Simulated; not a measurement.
# PtF2 (Cmce) at 4 levels of theory

One geometry, relaxed with PBE; plane waves with PAW potentials, scalar-relativistic unless the row names spin-orbit coupling. No spin polarisation but for the spin–orbit row. Gaps are the least over mesh and band path; pressure is positive in compression, and isn't given for hybrids.

```cif
data_structure
_symmetry_space_group_name_H-M 'Cmce'
_symmetry_Int_Tables_number 64
_cell_length_a 5.5284
_cell_length_b 9.3901
_cell_length_c 4.3137
_cell_angle_alpha 90.000
_cell_angle_beta 90.000
_cell_angle_gamma 90.000
_cell_volume 223.94
loop_
_atom_site_label
_atom_site_type_symbol
_atom_site_symmetry_multiplicity
_atom_site_Wyckoff_symbol
_atom_site_fract_x
_atom_site_fract_y
_atom_site_fract_z
_atom_site_occupancy
Pt1 Pt 4 a 0.50000 0.00000 0.50000 1
F1 F 8 e 0.75000 0.89522 0.25000 1
```

```json
{"level": "PBE", "cutoff (eV)": "420", "k mesh": "6×6×6", "gap (eV)": "1.06", "pressure (GPa)": "0.0"}
{"level": "PBEsol", "cutoff (eV)": "420", "k mesh": "6×6×6", "gap (eV)": "0.99", "pressure (GPa)": "-3.8"}
{"level": "HSE06", "cutoff (eV)": "420", "k mesh": "4×4×6", "gap (eV)": "3.10", "pressure (GPa)": "-"}
{"level": "PBE with spin-orbit coupling", "cutoff (eV)": "420", "k mesh": "6×6×6", "gap (eV)": "1.02", "pressure (GPa)": "0.8"}
```

Spin-orbit coupling matters for the bands of heavy elements and enters only rows that name it. The cell holds layers, chains or molecules and no dispersion correction was added, so their binding is poorly described.

The cell was found from a structure generator's guess, not taken from experiment.

Run times: 6 of the runs behind this (inputs of 6 atoms; 1 unconverged or failed) lasted 44 s to 27 min of wall time each (median 2.4 min), on one thread of Intel Xeon Platinum 8259CL (Skylake/Cascade Lake). Of these: PBE single point, 2.2 min; PBEsol single point, 2.2 min; PBE cell relaxation, 2.7 min; PBE single point with spin-orbit coupling, 3 min; HSE06 single point, 27 min. Each time covers all that its run computed. The hosts were shared, so the times are rough. The program was a development build.
